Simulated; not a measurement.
### Question
AlRu (CsCl type, Pm-3m) is relaxed with the unnamed program at the r²SCAN level (PAW). What lattice parameters of the conventional cell result?

### Answer
a = 2.983 Å.

The r²SCAN relaxation kept the symmetry of its start. The run is not spin-polarised.

Potentials: the later of the program's two PAW sets.
